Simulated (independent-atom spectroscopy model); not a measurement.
Dy₃GaNiS₇: X-ray fluorescence

Material: Dy₃GaNiS₇, density 5.738 g/cm³ (from a DFT-relaxed cell). Calculated with the Sherman equation for a thick sample under monochromatic light: primary fluorescence only, ideal detector. Only a fixed set of main lines is modelled (Kα, Kβ; from Sc Lℓ, Lη, Lα, Lβ1-4,6,15, Lγ1-3; from Gd Mα and Mβ, which are rough), and Siegbahn partners within 80 eV are merged at their weighted mean. Lines under 1 keV or 0.3 % are left out.

Input settings:

```yaml
task: "xrf"
elements: ["Dy", "Ga", "Ni", "S"]
counts: [3, 1, 1, 7]
density: 5.738   # g/cm^3
photon_energy: 59.54   # keV
incidence_angle: 90   # deg
take_off_angle: 30   # deg
```

Conditions: 59.54 keV photons, incidence 90°, take-off 30° from the surface.

| energy (keV) | assignment | relative intensity | depth (μm) |
| --- | --- | --- | --- |
| 6.491 | Dy Lα1,2 | 0.80 | 4.7 |
| 7.248 | Dy Lβ1 | 0.60 | 6.3 |
| 45.208 | Dy Kα2 | 54.7 | 110 |
| 45.998 | Dy Kα1 | 100.0 | 110 |
| 51.947 | Dy Kβ3 | 12.3 | 130 |
| 52.113 | Dy Kβ1 | 23.9 | 130 |
| 53.482 | Dy Kβ2 | 8.5 | 130 |

The depth is the 1/e sampling depth of each line in this geometry.

No peak is listed for Ga, Ni, S: its lines are not excited, lie outside the range or fall under the cut.
